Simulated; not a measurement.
Relaxed-ion elastic tensor of GaN (rock salt, Fm-3m) in GPa (Voigt order), DFT-PBEsol with PAW potentials; density 7.40 g/cm³, 9.39 Å³ per atom.

|  | 1 | 2 | 3 | 4 | 5 | 6 |
|---|---|---|---|---|---|---|
| 1 | 360 | 169 | 169 | 0.0 | 0.0 | 0.0 |
| 2 | 169 | 360 | 169 | 0.0 | 0.0 | 0.0 |
| 3 | 169 | 169 | 360 | 0.0 | 0.0 | 0.0 |
| 4 | 0.0 | 0.0 | 0.0 | 216 | 0.0 | 0.0 |
| 5 | 0.0 | 0.0 | 0.0 | 0.0 | 216 | 0.0 |
| 6 | 0.0 | 0.0 | 0.0 | 0.0 | 0.0 | 216 |

Question: Is the crystal mechanically stable?

Answer: Yes: the smallest eigenvalue of C is 191 GPa.

Question: Work out the Voigt, Reuss and Hill averages.

Answer: K_V = 233, K_R = 233, K_H = 233; G_V = 168, G_R = 144, G_H = 156 GPa.

Question: Give Young's modulus, Poisson's ratio, Pugh's ratio and the universal anisotropy index.

Answer: E = 9KG/(3K + G) = 382 GPa; ν = 0.23; K/G = 1.49 (brittle by the Pugh limit of 1.75); A_U = 5G_V/G_R + K_V/K_R − 6 = 0.84.

Question: Estimate the sound speeds and the Debye temperature.

Answer: v_l = √((K + 4G/3)/ρ) = 7710 m/s, v_t = √(G/ρ) = 4590 m/s, mean 5080 m/s; Θ = (h/k)(3n/4πV)^(1/3) v_m = 717 K.

Question: Give the Zener ratio and Young's modulus along [100], [110] and [111].

Answer: A = 2C44/(C11 − C12) = 2.26; 1/E = S11 − 2(S11 − S12 − S44/2)Γ with Γ = 0, 1/4, 1/3 gives 252, 399, 495 GPa.

Question: Solve the Christoffel equation for the three sound speeds along [100], [110], [111].

Answer: Eigenvalues of C_ijkl n_j n_l equal ρv². In km/s, slowest first: [100] 5.41, 5.41, 6.98; [110] 3.59, 5.41, 8.06; [111] 4.28, 4.28, 8.39.

This is a known high-pressure phase of the composition, computed here at zero pressure and temperature. The PBEsol relaxation kept the symmetry of its start; whether a distortion lowers the energy is not shown.

Potentials: the earlier of the program's two PAW sets. The files were generated under PBE; for other functionals the program regenerates the frozen cores, and for LDA and PBEsol the local potential too.
